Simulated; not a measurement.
ZnO and its competing phases

Computed with DFT PBE, scalar-relativistic, plane waves, PAW. Settings: cutoff 420 eV, Γ-centred meshes spaced at most about 0.3 Å⁻¹ (2π included), Gaussian smearing. No spin polarisation.

Energies over the elements count from the elements' standard structures at the same level (O₂ as a molecule), with no fitted energy shifts.

These are static total energies at zero pressure. No dispersion correction is applied, so the spacing and binding between layers, chains or molecules are poorly described (P4/mmm), and this can change margins and order among such cells.

The competitors are the elements and 3 reference phases of this chemical system (from databases or known types: Zn5O12, ZnO, ZnO2), relaxed at the same level; other known phases may be missing.

The candidate was reached from: random cell.

```cif
data_structure
_symmetry_space_group_name_H-M 'P 1'
_symmetry_Int_Tables_number 1
_cell_length_a 4.7114
_cell_length_b 4.7114
_cell_length_c 3.4589
_cell_angle_alpha 90.000
_cell_angle_beta 90.000
_cell_angle_gamma 90.000
_cell_volume 76.78
loop_
_atom_site_label
_atom_site_type_symbol
_atom_site_fract_x
_atom_site_fract_y
_atom_site_fract_z
_atom_site_occupancy
Zn1 Zn 0.00000 0.00000 0.00000 1
O1 O 0.00000 0.00000 0.50000 1
```

Task: Is it stable, and against what?

Result: Not the lowest form: another structure of the same formula lies lower. Its formation energy is -0.729 eV/atom. The lowest competing phase at this composition is this:

```csv
phase,space group,source,share of atoms,ΔE_f (eV/atom)
ZnO,P6_3mc (No. 186),COD,1.0000,-1.424
```

The candidate lies 0.69 eV/atom above this phase (0.70 eV/atom from unrounded values). The candidate matches no cell in the subsets of the Crystallography Open Database and the Materials Project at hand. The margin is far too high for a likely synthesis.
